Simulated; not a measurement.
A run. Input:

Input:
```yaml
crystal:
  lattice:
    - [0.0, 2.77315, 2.77315]
    - [2.77315, 0.0, 2.77315]
    - [2.77315, 2.77315, 0.0]
  atoms:
    - { symbol: Ag, position: [0.5, 0.5, 0.5] }
    - { symbol: Cl, position: [0.0, 0.0, 0.0] }
kpoints:
  mp_grid: { grid: [8, 8, 8] }
basis: { xc_grid: 2 }
hamiltonian:
  xc: pbe
  pseudopotentials: { kind: paw }
scf:
  occupations: { method: gaussian, width: 0.05 }
relax:
  f_tol: 0.02
  max_steps: 150
  cell: {}
output: { eigenvalues: true }
```

Output (shortened):

```
Pseudopotential: Ag, paw, valence charge 19
Pseudopotential: Cl, paw, valence charge 7
Functional definition: PBE
Crystal: 2 atoms, lattice volume = 42.653 Å³
Basis set: ecut = 420 eV, 869 PW (Γ), exchange–correlation on 54×54×54 points (8 copies of the dense FFT grid, shifted against one another)
Bands: 17, of which v1, the nominal top of the filled ones, is band 13 counted from 1 (12 counted from 0)
Symmetry: 48 space group operations
Space group: Fm-3m (ITA 225), of the structure as read, at distance tolerance 3.5e-5 Å
k-points: 29 of 512
SCF iter   1: F=—  HF=-8670.890482 eV  |F-HF|=—  |Δ(HF+E_count)|=         —  Δρ=5.71e-4  dr2=8.46e-5  ethr=1.77e-3  ⟨swp⟩=5.6  Hψ=2345  notcnv=0
preconditioner: auto → none
SCF iter   2: F=—  HF=-8670.891159 eV  |F-HF|=—  |Δ(HF+E_count)|=   6.77e-4  Δρ=2.25e-4  dr2=1.33e-5  ethr=3.25e-7  ⟨swp⟩=3.0  Hψ=1237  notcnv=0
SCF iter   3: F=—  HF=-8670.891170 eV  |F-HF|=—  |Δ(HF+E_count)|=   1.07e-5  Δρ=1.24e-4  dr2=2.54e-6  ethr=5.12e-8  ⟨swp⟩=2.0  Hψ=735  notcnv=0
SCF iter   4: F=—  HF=-8670.891176 eV  |F-HF|=—  |Δ(HF+E_count)|=   5.97e-6  Δρ=4.93e-5  dr2=4.26e-7  ethr=9.77e-9  ⟨swp⟩=2.1  Hψ=717  notcnv=0
iter 5 did not close the SCF: its close was put off for the readings that it lacked (scf_convergence_deferred on its scf_iter line)
SCF iter   5: F=-8670.891177 eV  HF=-8670.891177 eV  |F-HF|=7.11e-8  |Δ(HF+E_count)|=   1.33e-6  Δρ=1.07e-5  dr2=2.02e-8  ethr=1.64e-9  ⟨swp⟩=2.0  Hψ=754  notcnv=0
SCF iter   6: F=-8670.891177 eV  HF=-8670.891177 eV  |F-HF|=2.14e-9  |Δ(HF+E_count)|=   8.08e-8  Δρ=5.05e-6  dr2=7.80e-9  ethr=7.76e-11  ⟨swp⟩=2.0  Hψ=1607  notcnv=0
SCF 1 converged in 6 iterations: F = -8670.891177 eV  dr2 = 7.80e-9
relax step   1: F+E_penalty+E_count = -8670.89117749 eV  Δ(F+E_penalty+E_count) = +0.000e0 eV  max|allowed force component| = 0.0 eV/Å  Δτ_max = 0.0000 Å  P = +1.613 GPa  Ω = 42.653 Å³  (6 SCF iters, dr2 threshold 1.00e-7 eV, accepted)
Crystal: 2 atoms, lattice volume = 44.249 Å³
Basis set: ecut = 420 eV, 893 PW (Γ), exchange–correlation on 54×54×54 points (8 copies of the dense FFT grid, shifted against one another)
iter 1 solved again at ethr=4.02e-6 eV; its pass at ethr=3.10e-3 eV (dr2=1.05e-3 eV) is discarded
SCF iter   1: F=—  HF=-8670.898544 eV  |F-HF|=—  |Δ(HF+E_count)|=         —  Δρ=1.06e-3  dr2=9.92e-4  ethr=4.02e-6  ⟨swp⟩=1.0  Hψ=2866  notcnv=0
preconditioner: auto → none
SCF iter   2: F=—  HF=-8670.898287 eV  |F-HF|=—  |Δ(HF+E_count)|=   2.57e-4  Δρ=8.99e-4  dr2=2.44e-4  ethr=3.81e-6  ⟨swp⟩=2.1  Hψ=698  notcnv=0
SCF iter   3: F=—  HF=-8670.898229 eV  |F-HF|=—  |Δ(HF+E_count)|=   5.87e-5  Δρ=2.46e-4  dr2=2.11e-5  ethr=9.38e-7  ⟨swp⟩=2.3  Hψ=732  notcnv=0
SCF iter   4: F=—  HF=-8670.898221 eV  |F-HF|=—  |Δ(HF+E_count)|=   7.62e-6  Δρ=7.92e-5  dr2=1.73e-6  ethr=8.11e-8  ⟨swp⟩=2.4  Hψ=781  notcnv=0
SCF iter   5: F=-8670.898221 eV  HF=-8670.898221 eV  |F-HF|=5.57e-8  |Δ(HF+E_count)|=   5.42e-8  Δρ=1.24e-5  dr2=3.98e-8  ethr=7.69e-10  ⟨swp⟩=3.0  Hψ=2032  notcnv=0
SCF 2 converged in 5 iterations: F = -8670.898221 eV  dr2 = 3.98e-8
relax step   2: F+E_penalty+E_count = -8670.89822113 eV  Δ(F+E_penalty+E_count) = -7.044e-3 eV  max|allowed force component| = 0.0 eV/Å  Δτ_max = 0.0000 Å  P = -0.062 GPa  Ω = 44.249 Å³  energy of the carried Pulay correction = -3.645e-4 eV  (5 SCF iters, dr2 …
Crystal: 2 atoms, lattice volume = 44.188 Å³
iter 1 solved again at ethr=1.20e-8 eV; its pass at ethr=3.10e-3 eV (dr2=3.12e-6 eV) is discarded
SCF iter   1: F=—  HF=-8670.898250 eV  |F-HF|=—  |Δ(HF+E_count)|=         —  Δρ=4.29e-5  dr2=1.56e-6  ethr=1.20e-8  ⟨swp⟩=2.0  Hψ=2794  notcnv=0
preconditioner: auto → none
SCF iter   2: F=—  HF=-8670.898247 eV  |F-HF|=—  |Δ(HF+E_count)|=   2.91e-6  Δρ=3.49e-5  dr2=3.46e-7  ethr=6.00e-9  ⟨swp⟩=2.1  Hψ=717  notcnv=0
SCF iter   3: F=—  HF=-8670.898247 eV  |F-HF|=—  |Δ(HF+E_count)|=   1.02e-7  Δρ=9.47e-6  dr2=2.68e-8  ethr=1.33e-9  ⟨swp⟩=2.5  Hψ=779  notcnv=0
SCF iter   4: F=-8670.898247 eV  HF=-8670.898247 eV  |F-HF|=1.10e-9  |Δ(HF+E_count)|=   1.11e-8  Δρ=2.72e-6  dr2=1.75e-9  ethr=3.64e-11  ⟨swp⟩=4.0  Hψ=1592  notcnv=0
SCF 3 converged in 4 iterations: F = -8670.898247 eV  dr2 = 1.75e-9
relax step   3: F+E_penalty+E_count = -8670.89824725 eV  Δ(F+E_penalty+E_count) = -2.612e-5 eV  max|allowed force component| = 0.0 eV/Å  Δτ_max = 0.0000 Å  P = -0.005 GPa  Ω = 44.188 Å³  energy of the carried Pulay correction = -3.510e-4 eV  (4 SCF iters, dr2 …
Crystal: 2 atoms, lattice volume = 44.188 Å³
iter 1 solved again at ethr=3.27e-8 eV; its pass at ethr=3.10e-3 eV (dr2=8.51e-6 eV) is discarded
SCF iter   1: F=—  HF=-8670.898555 eV  |F-HF|=—  |Δ(HF+E_count)|=         —  Δρ=8.46e-5  dr2=4.57e-7  ethr=3.27e-8  ⟨swp⟩=3.0  Hψ=3648  notcnv=0
preconditioner: auto → none
SCF iter   2: F=—  HF=-8670.898574 eV  |F-HF|=—  |Δ(HF+E_count)|=   1.91e-5  Δρ=3.89e-5  dr2=1.46e-7  ethr=1.76e-9  ⟨swp⟩=2.0  Hψ=867  notcnv=0
SCF iter   3: F=—  HF=-8670.898577 eV  |F-HF|=—  |Δ(HF+E_count)|=   3.52e-6  Δρ=1.79e-5  dr2=2.46e-8  ethr=5.60e-10  ⟨swp⟩=2.0  Hψ=670  notcnv=0
SCF iter   4: F=—  HF=-8670.898578 eV  |F-HF|=—  |Δ(HF+E_count)|=   8.75e-7  Δρ=2.83e-6  dr2=1.53e-9  ethr=9.46e-11  ⟨swp⟩=2.0  Hψ=869  notcnv=0
SCF iter   5: F=—  HF=-8670.898578 eV  |F-HF|=—  |Δ(HF+E_count)|=   1.41e-8  Δρ=9.99e-7  dr2=8.08e-11  ethr=5.87e-12  ⟨swp⟩=2.0  Hψ=732  notcnv=0
SCF iter   6: F=-8670.898578 eV  HF=-8670.898578 eV  |F-HF|=1.82e-12  |Δ(HF+E_count)|=   2.51e-9  Δρ=5.27e-8  dr2=4.22e-13  ethr=1.00e-12  ⟨swp⟩=5.0  Hψ=1975  notcnv=0
SCF 4 converged in 6 iterations: F = -8670.898578 eV  dr2 = 4.22e-13
relax step   4: F+E_penalty+E_count = -8670.89857829 eV  Δ(F+E_penalty+E_count) = -3.310e-4 eV  max|allowed force component| = 0.0 eV/Å  Δτ_max = 0.0000 Å  P = -0.011 GPa  Ω = 44.188 Å³  stress off target by 1.10e-2 GPa  SCF on the basis re-selected at this …
basis re-selected at this cell: Δ(F+E_penalty+E_count) = -3.310e-4 eV, ΔP = -0.006 GPa vs the last step
the relaxation is at rest under the 48 symmetry operations that the run kept from its start: a minimum is not shown …
SCF converged after 6 iterations
Free energy (F): -8670.898578 eV
Harris-Foulkes:  -8670.898578 eV  (|F-HF|=1.82e-12)
Internal energy: -8670.898578 eV  (E = F + TS)
E sigma→0 (E₀):  -8670.898578 eV
Fermi energy:    7.979104 eV
--- Per-component energies (eV) ---
  E_band       = -370.241951
  E_kinetic    = 688.781351
  E_local      = -3264.424010  (includes V_loc(G=0)·N_el)
  E_nonlocal   = 112.667140
  E_hartree    = 1430.228186
  E_xc         = -289.756111
  E_vxc        = -353.849393  (∫ρ·V_xc dr)
  E_paw        = -4564.885656  (= ΣΔE_a)
  E_vpaw       = -413.873846  (= ΣTr[D̂ρ^β])
  E_aug_tail   = 0.000405  (compensation charges beyond the density's cutoff)
  E_ewald      = -2783.509884
  E_smearing   =  0.000000  (= −TS)
  E_closure    = 0.000000  (closes the sum)
  Σ components = -8670.898578   (vs F -8670.898578, Δ=0.00e0)
  [band-id]    e_kinetic+e_local+e_nonlocal+2·e_hartree+e_vxc+e_vpaw+e_augmentation_tail = -370.241980   (vs E_band -370.241951, Δ=-2.88e-5)
--- Forces (eV/Å), atoms counted from 1 ---
  atom   1  Ag     0.00000000     0.00000000     0.00000000
  atom   2  Cl     0.00000000     0.00000000     0.00000000
  max |Σ_I F_I| component: 0.0 eV/Å
--- Stress (GPa, compression-positive) ---
       -0.010985       0.000000       0.000000
        0.000000      -0.010985       0.000000
        0.000000       0.000000      -0.010985
  P = ⅓ Tr σ = -0.0110 GPa (-0.110 kbar)
--- Band table (eV; the first three rows and the last of 29) ---
  k-point 0: bands = ["-82.0772", "-45.6133", "-45.6133", "-45.6133", "-7.3991", "5.2100", "5.2100", "5.2100", "5.2489", "5.2489", "5.3412", "5.3412", "5.3412", "8.4378", "18.2346", "18.2346", "18.2346"]
  k-point 1: bands = ["-82.0772", "-45.6136", "-45.6133", "-45.6133", "-7.3446", "4.5500", "4.6009", "4.6009", "5.2599", "5.2599", "5.4812", "6.0513", "6.0513", "9.1283", "16.9493", "17.9163", "17.9163"]
  k-point 2: bands = ["-82.0771", "-45.6144", "-45.6135", "-45.6135", "-7.2078", "3.5727", "4.0550", "4.0550", "5.3748", "5.3748", "5.6194", "6.7670", "6.7670", "10.4193", "15.3052", "16.6474", "16.6474"]
  k-point 28: bands = ["-82.0771", "-45.6148", "-45.6148", "-45.6142", "-6.9541", "3.5496", "3.7690", "3.7690", "5.6319", "5.6319", "5.6426", "5.6545", "6.4148", "11.6615", "15.3738", "15.3738", "15.4810"]
--- Relaxed structure (3 steps of the walk, 3 accepted, 1 SCFs on fresh bases) ---
  F+E_penalty+E_count = -8670.89857829 eV   max|allowed force component| = 0.0 eV/Å   (the final SCF, on the basis selected at the relaxed cell)
  cell:  # Å, volume = 44.1879 Å³
    - [0.0, 2.8060228488795027, 2.8060228488795027]
    - [2.8060228488795027, 0.0, 2.8060228488795027]
    - [2.8060228488795027, 2.8060228488795027, 0.0]
  atoms:
    - { symbol: Ag, position: [0.49999999999999994, 0.49999999999999994, 0.49999999999999994] }
    - { symbol: Cl, position: [0.0, 0.0, 0.0] }
```

Cost: roughly 5 core-seconds on shared cores.

The PBE relaxation kept the symmetry of its start. The run is not spin-polarised. Scalar-relativistic: spin–orbit coupling is off unless named, which matters more the heavier the elements.

Potentials: the later of the program's two PAW sets.

The program is a plane-wave DFT code.
